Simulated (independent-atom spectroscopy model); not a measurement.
# Photoelectron survey of Yb₃Si₅

Material: Yb₃Si₅, density 6.25 g/cm³ (from a DFT-relaxed cell). Simulated survey. Each area is atoms × Dirac-Hartree-Slater cross section × dipole angular factor (unpolarised light) × TPP-2M mean free path, with flat transmission and tabulated elemental binding energies, so there are no chemical shifts. The TPP-2M gap parameter is set to 0, which shortens the paths if the solid is an insulator. Listed are full shells bound by more than 14 eV, with kinetic energy above 150 eV and area above 1 % of the strongest (a doublet is listed only if both partners pass the cuts on binding and kinetic energy, and then whole if its stronger partner passes 1 %); Auger lines and the 2s levels of N, O and F are left out, and shallow levels are bands in real solids.

Conditions: photon energy 1486.7 eV, 90° between source and analyser.

```
binding energy (eV)  assignment  relative intensity
               24.1    Yb 5p3/2                 8.5
               30.3    Yb 5p1/2                 4.1
               52.0       Yb 5s                 4.6
               99.2    Si 2p3/2                11.0
               99.8    Si 2p1/2                 5.6
              149.7       Si 2s                22.7
              182.4    Yb 4d5/2               100.0
              191.2    Yb 4d3/2                68.7
              339.7    Yb 4p3/2                54.9
              388.7    Yb 4p1/2                23.0
              480.5       Yb 4s                19.6
```
